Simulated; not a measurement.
Given:

FeO:
```
FeO
1.0
    0.00000     2.13201     2.13201
    2.13201     0.00000     2.13201
    2.13201     2.13201     0.00000
Fe O
1 1
Direct
  0.00000   0.00000   0.00000
  0.50000   0.50000   0.50000
```
The run is spin-polarised, in the one order tried: ferromagnetic.

This is the r²SCAN-relaxed structure.

### Question
All from r²SCAN (plane waves, PAW), unless another level is named. Predict the Bader charges.

### Answer
Fe +1.42, O -1.42 e.

Space group Fm-3m (rock salt). The cell was relaxed with r²SCAN under the symmetry of its start. Magnetic state: ferromagnetic, the only order run, not a proven ground state. The cell computed holds one magnetic atom, so no antiferromagnetic order was within reach. Textbook magnetic order: antiferromagnetic. Other orbital occupations within this spin state were not tried. No Hubbard U is applied. The charges belong to a metallic solution (4.00 μB per cell), whereas real FeO is an insulator.

Potentials: the later of the program's two PAW sets.
